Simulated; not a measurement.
Unnamed-code input:

Unnamed-code input:
```yaml
crystal:
  lattice:
    - [-2.126865, 2.126865, 5.2601]
    - [2.126865, -2.126865, 5.2601]
    - [2.126865, 2.126865, -5.2601]
  atoms:
    - { symbol: La, position: [0.0, 0.0, 0.0] }
    - { symbol: Ga, position: [0.61998, 0.61998, 0.0] }
    - { symbol: Ga, position: [0.38002, 0.38002, 0.0] }
    - { symbol: Ga, position: [0.75, 0.25, 0.5] }
    - { symbol: Cu, position: [0.25, 0.75, 0.5] }
kpoints:
  mp_grid: { grid: [14, 14, 14] }
hamiltonian:
  xc: r2scan
  pseudopotentials: { kind: paw }
scf:
  occupations: { method: gaussian, width: 0.1 }
relax:
  f_tol: 0.01
  max_steps: 60
  cell: { stress_tol: 0.015 }
output: { eigenvalues: true }
```

Output (shortened):

```
Relaxation: its limit of steps is 60 (relax.max_steps)
basis.fft_grid_basis auto: the FFT boxes are laid along the combinations [[1, 0, 1], [0, 1, 1], [0, 0, 1]] of the cell's own vectors, 4.254, 4.254 and 6.059 Å …
Pseudopotentials: kind: paw
Pseudopotential: La, paw, valence charge 11
Pseudopotential: Ga, paw, valence charge 13
Pseudopotential: Cu, paw, valence charge 19
Functional definition: r2SCAN
Crystal: 5 atoms, lattice volume = 95.177 Å³
Basis set: ecut = 500 eV, 2379 PW (Γ), FFT grids on a1+a3, a2+a3, a3, exchange–correlation on 128×128×180 points (64 copies of the dense FFT grid, shifted against one another)
Bands: 42, of which v1, the nominal top of the filled ones, is band 35 counted from 1 (34 counted from 0)
Symmetry: 8 space group operations
Space group: I-4m2 (ITA 119), of the structure as read, at distance tolerance 4.6e-5 Å
k-points: 244 of 2744 (time reversal used)
PAW frozen core: La, regenerated for the run's functional
PAW frozen core: Ga, regenerated for the run's functional
PAW frozen core: Cu, regenerated for the run's functional
Initial wavefunctions: pseudopotential atomic-orbital guess
Eigensolver: davidson
Functional: x = r2scan, c = r2scan; τ floored in thin density (d = 2e-4 eV/Å³)
all-band conjugate gradients solve this SCF's bands
SCF 1 converged in 11 iterations: F = -24269.663405 eV  dr2 = 4.84e-8
relax step   1: F+E_penalty+E_count = -24269.66340549 eV  Δ(F+E_penalty+E_count) = +0.000e0 eV  max|allowed force component| = 3.305e-2 eV/Å  Δτ_max = 0.0000 Å  P = +0.006 GPa  Ω = 95.177 Å³  (11 SCF iters, dr2 threshold 1.00e-7 eV, accepted)
density extrapolation: transplant  |δρ|_rms = 4.214e-2 e/Å³  SAD shift = 1.985e-2 e/Å³
Crystal: 5 atoms, lattice volume = 95.104 Å³
Basis set: ecut = 500 eV, 2395 PW (Γ), FFT grids on a1+a3, a2+a3, a3, exchange–correlation on 128×128×180 points (64 copies of the dense FFT grid, shifted against one another)
Initial density: handed on by an earlier stage of this run
Initial wavefunctions: those handed on with the density
SCF 2 converged in 7 iterations: F = -24269.663771 eV  dr2 = 5.87e-8
relax step   2: F+E_penalty+E_count = -24269.66377062 eV  Δ(F+E_penalty+E_count) = -3.651e-4 eV  max|allowed force component| = 8.364e-3 eV/Å  Δτ_max = 0.0034 Å  P = +0.056 GPa  Ω = 95.104 Å³  energy of the carried Pulay correction = +3.116e-5 eV  (7 SCF …
density extrapolation: transplant  |δρ|_rms = 4.218e-2 e/Å³  SAD shift = 5.437e-3 e/Å³
Crystal: 5 atoms, lattice volume = 95.172 Å³
SCF 3 converged in 6 iterations: F = -24269.663765 eV  dr2 = 8.22e-9
relax step   3: F+E_penalty+E_count = -24269.66376484 eV  Δ(F+E_penalty+E_count) = +5.779e-6 eV  max|allowed force component| = 1.104e-4 eV/Å  Δτ_max = 0.0009 Å  P = -0.012 GPa  Ω = 95.172 Å³  energy of the carried Pulay correction = +2.263e-6 eV  (6 SCF …
density extrapolation: transplant  |δρ|_rms = 4.216e-2 e/Å³  SAD shift = 3.319e-4 e/Å³
Crystal: 5 atoms, lattice volume = 95.159 Å³
SCF 4 converged in 6 iterations: F = -24269.663771 eV  dr2 = 7.91e-10
relax step   4: F+E_penalty+E_count = -24269.66377103 eV  Δ(F+E_penalty+E_count) = -6.195e-6 eV  max|allowed force component| = 1.305e-4 eV/Å  Δτ_max = 0.0000 Å  P = +0.000 GPa  Ω = 95.159 Å³  energy of the carried Pulay correction = +7.774e-6 eV  (6 SCF …
Crystal: 5 atoms, lattice volume = 95.159 Å³
Initial wavefunctions: pseudopotential atomic-orbital guess (no wavefunctions were taken with the density)
SCF 5 converged in 7 iterations: F = -24269.663765 eV  dr2 = 2.02e-12
relax step   5: F+E_penalty+E_count = -24269.66376496 eV  Δ(F+E_penalty+E_count) = +6.068e-6 eV  max|allowed force component| = 1.270e-4 eV/Å  Δτ_max = 0.0000 Å  P = +0.000 GPa  Ω = 95.159 Å³  stress off target by 1.20e-3 GPa  SCF on the basis re-selected at …
SCF converged after 7 iterations
Stability not checked: this state was not tested for a lower state beside it, because too few of the mixer's solves of this state at the end of the SCF gave a …
Free energy (F): -24269.663765 eV
Harris-Foulkes:  -24269.663765 eV  (|F-HF|=7.28e-12)
Internal energy: -24269.657183 eV  (E = F + TS)
E sigma→0 (E₀):  -24269.660474 eV
Entropy (-TS):   -0.006582 eV (-1.316 meV/atom)
Fermi energy:    12.221294 eV
--- Per-component energies (eV) ---
  E_band       = -537.052493
  E_kinetic    = 839.117119
  E_local      = -11399.955670  (includes V_loc(G=0)·N_el)
  E_nonlocal   = 1763.050477
  E_hartree    = 5258.948415
  E_xc         = -405.630850
  E_vxc        = -467.796664  (∫ρ·V_xc dr)
  E_paw        = -13120.130283  (= ΣΔE_a)
  E_vpaw       = -1816.518199  (= ΣTr[D̂ρ^β])
  E_aug_tail   = 0.000020  (compensation charges beyond the density's cutoff)
  E_vtau       = 27.153693  (kinetic-family band-sum trace: ∫τ·v_τ [+ j·A + Jᵃ·Aᵃ] dr)
  E_ewald      = -7202.864607
  E_core_change = -2.191805  (= ΣΔE_core)
  E_smearing   = -0.006582  (= −TS)
  E_closure    =  0.000000  (closes the sum)
  Σ components = -24269.663765   (vs F -24269.663765, Δ=0.00e0)
--- Forces (eV/Å), atoms counted from 1 ---
  atom   1  La     0.00000000     0.00000000     0.00000000
  atom   2  Ga     0.00000000     0.00000000    -0.00012698
  atom   3  Ga     0.00000000     0.00000000     0.00012698
  atom   4  Ga     0.00000000     0.00000000     0.00000000
  atom   5  Cu     0.00000000     0.00000000     0.00000000
  max |Σ_I F_I| component: 3.30e-17 eV/Å
--- Stress (GPa, compression-positive) ---
       -0.000186       0.000000       0.000000
        0.000000      -0.000186       0.000000
        0.000000       0.000000       0.001200
  P = ⅓ Tr σ = 0.0003 GPa (0.003 kbar)
  The stress holds the Pulay correction. Without it, at fixed plane waves, as pw.x and ABINIT print it: P = -0.0675 GPa
  The stress includes an estimate of the error left by incomplete SCF convergence (largest component  0.0000 GPa …
--- Band table (eV; the first three rows and the last of 244) ---
  k-point 0: bands = ["-104.4468", "-60.2674", "-60.2674", "-60.2628", "-21.5608", "-4.9973", "-4.7900", "-4.7900", "-3.2650", "-3.2650", "-3.2595", "-3.2425", "-3.2102", "-2.9864", "-2.8687", "-2.8687", "-2.8640", "-2.8603", "-2.8412", "-2.8008", "-2.7722", …
  k-point 1: bands = ["-104.4468", "-60.2674", "-60.2674", "-60.2628", "-21.5590", "-4.9920", "-4.8128", "-4.8039", "-3.2773", "-3.2737", "-3.2534", "-3.2247", "-3.2071", "-2.9878", "-2.8925", "-2.8753", "-2.8570", "-2.8508", "-2.8408", "-2.7982", "-2.7690", …
  k-point 2: bands = ["-104.4468", "-60.2674", "-60.2674", "-60.2628", "-21.5540", "-4.9784", "-4.8707", "-4.8425", "-3.2886", "-3.2854", "-3.2488", "-3.2030", "-3.1955", "-2.9952", "-2.9252", "-2.8800", "-2.8552", "-2.8507", "-2.8245", "-2.7978", "-2.7629", …
  k-point 243: bands = ["-104.4468", "-60.2674", "-60.2674", "-60.2628", "-21.5599", "-5.0623", "-4.7848", "-4.7848", "-3.2869", "-3.2506", "-3.2506", "-3.2039", "-3.1819", "-3.0762", "-2.9362", "-2.9362", "-2.8985", "-2.8716", "-2.8069", "-2.7766", …
  band table: 42 of 42 bands, residual norms ≤ 1.0e-3 eV
--- Relaxed structure (4 steps of the walk, 4 accepted, 1 SCFs on fresh bases) ---
  F+E_penalty+E_count = -24269.66376496 eV   max|allowed force component| = 1.270e-4 eV/Å   (the final SCF, on the basis selected at the relaxed cell)
to start a new deck from the relaxed geometry:
  cell:  # Å, volume = 95.1590 Å³
    - [-2.1236810780356916, 2.1236810780356916, 5.274864522138729]
    - [2.1236810780356916, -2.1236810780356916, 5.274864522138729]
    - [2.1236810780356916, 2.1236810780356916, -5.274864522138729]
  atoms:
    - { symbol: La, position: [0.0, 0.0, 0.0] }
    - { symbol: Ga, position: [0.6195763110081396, 0.6195763110081396, 0.0] }
    - { symbol: Ga, position: [0.38042368899186035, 0.38042368899186035, 0.0] }
    - { symbol: Ga, position: [0.7499999999999999, 0.25000000000000006, 0.49999999999999994] }
    - { symbol: Cu, position: [0.25000000000000006, 0.7499999999999999, 0.49999999999999994] }
```

Cost: about 11 core-minutes (a rough figure) on shared cores.

The first step of the workflow began from a Materials Project structure, measured or hypothetical; the Crystallography Open Database copy checked does not list it. COD files the formula under space group No. 107, so this cell is another polymorph or a model. With Ga and Cu taken as one species the cell has the higher symmetry I4/mmm, so it may be an ordered model of a mixed-site phase. Whether it is the stable phase at ambient conditions was not checked. The cell was relaxed with r²SCAN under the symmetry of its start; whether a distortion lowers the energy is not shown. The run is not spin-polarised. Spin–orbit coupling is left out wherever it is not named.

Potentials: the later of the program's two PAW sets.

The unnamed code is a plane-wave DFT program.
